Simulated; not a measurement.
ZrRu:
```cif
data_RuZr
_chemical_formula_sum 'Ru1 Zr1'
_space_group_name_H-M_alt 'P 1'
_space_group_IT_number 1
_cell_length_a 3.73856
_cell_length_b 3.73856
_cell_length_c 3.73856
_cell_angle_alpha 60.000
_cell_angle_beta 60.000
_cell_angle_gamma 60.000
loop_
_space_group_symop_operation_xyz
  'x, y, z'
loop_
_atom_site_label
_atom_site_type_symbol
_atom_site_fract_x
_atom_site_fract_y
_atom_site_fract_z
_atom_site_occupancy
Ru1 Ru 0.00000 0.00000 0.00000 1
Zr1 Zr 0.50000 0.50000 0.50000 1
```

Relaxed with PBEsol.

**Question.** Which orbitals make up the states near the Fermi level in DFT-PBEsol with PAW potentials?

**Answer.** Within 0.5 eV of the Fermi level: Ru 4d 60 %, Zr 4d 28 %. Projections are on Löwdin-orthogonalised atomic valence shells; empty p or d shells of many metals are not among them.

**Question.** Tabulate the density of states.

**Answer.** States/eV per cell of 2 atoms, in 0.25 eV bins, energy from the Fermi level.

| E (eV) | total | Ru 4d | Zr 4d | Ru 5s |
|---|---|---|---|---|
| -5.85 | 0.00 | 0.00 | 0.00 | 0.00 |
| -5.60 | 0.05 | 0.00 | 0.00 | 0.02 |
| -5.35 | 0.10 | 0.00 | 0.00 | 0.04 |
| -5.10 | 0.14 | 0.00 | 0.00 | 0.05 |
| -4.85 | 0.18 | 0.00 | 0.00 | 0.06 |
| -4.60 | 0.22 | 0.01 | 0.01 | 0.08 |
| -4.35 | 0.50 | 0.15 | 0.12 | 0.09 |
| -4.10 | 0.86 | 0.33 | 0.25 | 0.11 |
| -3.85 | 1.12 | 0.46 | 0.34 | 0.12 |
| -3.60 | 1.47 | 0.64 | 0.46 | 0.15 |
| -3.35 | 2.01 | 0.95 | 0.63 | 0.17 |
| -3.10 | 3.47 | 1.80 | 1.09 | 0.23 |
| -2.85 | 3.77 | 2.00 | 1.09 | 0.30 |
| -2.60 | 3.77 | 2.02 | 1.18 | 0.18 |
| -2.35 | 2.89 | 1.86 | 0.78 | 0.07 |
| -2.10 | 3.92 | 2.77 | 0.93 | 0.06 |
| -1.85 | 3.13 | 2.19 | 0.80 | 0.05 |
| -1.60 | 3.23 | 2.24 | 0.81 | 0.09 |
| -1.35 | 4.10 | 3.25 | 0.62 | 0.08 |
| -1.10 | 2.35 | 1.71 | 0.47 | 0.07 |
| -0.85 | 2.44 | 1.75 | 0.52 | 0.06 |
| -0.60 | 3.16 | 2.38 | 0.57 | 0.08 |
| -0.35 | 3.54 | 2.56 | 0.67 | 0.16 |
| -0.10 | 1.62 | 1.09 | 0.38 | 0.08 |
| 0.15 | 0.77 | 0.24 | 0.41 | 0.04 |
| 0.40 | 1.31 | 0.39 | 0.64 | 0.09 |
| 0.65 | 1.17 | 0.36 | 0.53 | 0.09 |
| 0.90 | 1.16 | 0.32 | 0.56 | 0.06 |
| 1.15 | 1.22 | 0.30 | 0.66 | 0.04 |
| 1.40 | 1.31 | 0.29 | 0.80 | 0.04 |
| 1.65 | 1.27 | 0.27 | 0.82 | 0.04 |
| 1.90 | 1.21 | 0.24 | 0.78 | 0.11 |
| 2.15 | 1.78 | 0.42 | 1.06 | 0.17 |
| 2.40 | 2.51 | 0.65 | 1.46 | 0.21 |
| 2.65 | 2.55 | 0.63 | 1.55 | 0.18 |
| 2.90 | 2.67 | 0.56 | 1.75 | 0.16 |
| 3.15 | 1.81 | 0.38 | 1.19 | 0.10 |
| 3.40 | 2.08 | 0.33 | 1.58 | 0.06 |
| 3.65 | 3.66 | 0.54 | 2.96 | 0.05 |
| 3.90 | 2.94 | 0.54 | 2.16 | 0.07 |
| 4.15 | 2.79 | 0.59 | 1.87 | 0.10 |
| 4.40 | 2.55 | 0.62 | 1.57 | 0.10 |
| 4.65 | 1.56 | 0.21 | 0.88 | 0.12 |

Space group Fm-3m (rock salt). The start of the workflow was typed in or built on a structure type; neither database checked (COD, Materials Project) lists it. COD files the formula under space group No. 221, so this cell is another polymorph or a model. Whether it is the stable phase at ambient conditions was not checked. The cell was relaxed with PBEsol under the symmetry of its start. At this level the phase is mechanically unstable. The run is not spin-polarised. Spin–orbit coupling is left out wherever it is not named.

Potentials: the earlier of the program's two PAW sets. The files were generated under PBE; for other functionals the program regenerates the frozen cores, and for LDA and PBEsol the local potential too.
